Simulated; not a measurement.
Fe₃Ge:
```
Fe3Ge
1.0
    5.17514     0.00000     0.00000
   -2.58757     4.48180     0.00000
    0.00000     0.00000     4.22712
Fe Ge
6 2
Direct
  0.83927   0.67855   0.25000
  0.16073   0.32145   0.75000
  0.16073   0.83927   0.75000
  0.83927   0.16073   0.25000
  0.32145   0.16073   0.25000
  0.67855   0.83927   0.75000
  0.33333   0.66667   0.25000
  0.66667   0.33333   0.75000
```
The run started spin-polarised and ended ferromagnetic.

Relaxed with r²SCAN. Special points in fractions of this cell's reciprocal vectors: Γ (0.000, 0.000, 0.000); M (0.500, 0.000, 0.000); K (0.333, 0.333, 0.000); A (0.000, 0.000, 0.500); L (0.500, 0.000, 0.500); H (0.333, 0.333, 0.500).

Problem. List the band energies nearest the Fermi level at these points for DFT-r²SCAN with PAW potentials.

Solution. In eV from the Fermi level; about four levels below and three above (degenerate sets whole), none deeper than 8.9 eV; points with the same levels are listed once.

| k | below | above |
|---|---|---|
| Γ ↑ | -1.21 -1.20 -0.52 -0.52 | 0.41 0.41 2.14 |
| M ↑ | -2.10 -1.35 -1.31 -0.44 | 1.02 1.25 1.33 |
| K ↑ | -2.28 -2.27 -1.85 -1.85 -1.33 | 0.56 0.56 1.58 |
| A ↑ | -0.96 -0.96 -0.96 -0.96 | 1.88 1.88 4.59 4.59 4.59 4.59 |
| L ↑ | -0.57 -0.57 -0.07 -0.07 | 5.33 5.33 5.65 5.65 |
| H ↑ | -1.38 -1.38 -1.27 -1.27 | 1.96 1.96 3.94 3.94 |
| Γ ↓ | -0.51 -0.51 -0.42 -0.42 | 1.48 1.48 1.48 |
| M ↓ | -0.36 -0.34 -0.23 -0.06 | 0.24 0.33 0.92 |
| K ↓ | -0.52 -0.52 -0.38 -0.28 -0.28 | 0.28 0.28 0.78 |
| A ↓ | -1.14 -1.14 -1.14 -1.14 | 0.63 0.63 1.29 1.29 1.29 1.29 |
| L ↓ | -0.98 -0.98 -0.73 -0.73 | 0.52 0.52 0.99 0.99 |
| H ↓ | -0.24 -0.24 -0.07 -0.07 | 0.71 0.71 1.22 1.22 |

Space group P6_3/mmc. The workflow started from a Materials Project entry (that database holds measured and hypothetical structures alike); the Crystallography Open Database files this formula in space group No. 194, but the cells were not matched. Its standing as an ambient phase is unchecked. The cell was relaxed with r²SCAN under the symmetry of its start; whether a distortion lowers the energy is not shown. Magnetic state: ferromagnetic, chosen from 3 collinear starts compared on coarse meshes (ties went to the first, and starts can fall back to one state), not a proven ground state. Other orbital occupations within this spin state were not tried. For itinerant 3d metals, meta-GGAs of the SCAN family and hybrids are commonly reported to give too large moments. Spin–orbit coupling is left out wherever it is not named.

Potentials: the later of the program's two PAW sets.
